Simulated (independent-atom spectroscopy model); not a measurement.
Simulated without chemical shifts from Dirac-Slater cross sections, dipole angular factors and TPP-2M paths; analyser transmission is flat. The TPP-2M gap parameter is set to 0, which shortens the paths if the solid is an insulator. At this photon energy non-dipole terms are ignored and TPP-2M is extrapolated. Listed are full shells bound by more than 14 eV, with kinetic energy above 150 eV and area above 1 % of the strongest (a doublet is listed only if both partners pass the cuts on binding and kinetic energy, and then whole if its stronger partner passes 1 %); Auger lines and the 2s levels of N, O and F are left out, and shallow levels are bands in real solids. Conditions: photon energy 2984.3 eV, 60° between source and analyser; density 3.393 g/cm³.

Q: Which composition gives this spectrum?

```
binding energy (eV)  relative intensity
               16.9                 1.7
               17.7                 1.2
               47.2                 5.8
               73.5                 5.7
               82.3                 4.7
               88.6                 2.0
              122.9                 2.0
              162.5                 8.1
              163.6                 4.2
              230.9                21.9
              443.9                12.9
              451.4                 9.0
              638.7                27.6
              649.9                14.4
              665.3                18.0
              703.2                 9.4
              769.1                26.1
              827.2                 7.8
             1303.0                23.6
             2472.0               100.0
```

In this model the signal per atom, relative to the largest, is 1.00 for the peak at 665.3, 0.510 for the peak at 638.7, 0.655 for the peak at 1303.0, 0.693 for the peak at 2472.0.

A. MgMnInS₄
B. Mg₂Mn₃InS₈
C. Mg₂Mn₂In₂S₉
D. Mg₂MnIn₃S₈

A: B. Assignments: 16.9 In 4d5/2, 17.7 In 4d3/2, 47.2 Mn 3p, 73.5 In 4p, 82.3 Mn 3s, 88.6 Mg 2s, 122.9 In 4s, 162.5 S 2p3/2, 163.6 S 2p1/2, 230.9 S 2s, 443.9 In 3d5/2, 451.4 In 3d3/2, 638.7 Mn 2p3/2, 649.9 Mn 2p1/2, 665.3 In 3p3/2, 703.2 In 3p1/2, 769.1 Mn 2s, 827.2 In 3s, 1303.0 Mg 1s, 2472.0 S 1s. Intensity over signal per atom gives In 18.0/1.00 ≈ 18, Mn 27.6/0.510 ≈ 54, Mg 23.6/0.655 ≈ 36, S 100.0/0.693 ≈ 140, in the ratio 1 : 3 : 2 : 8.
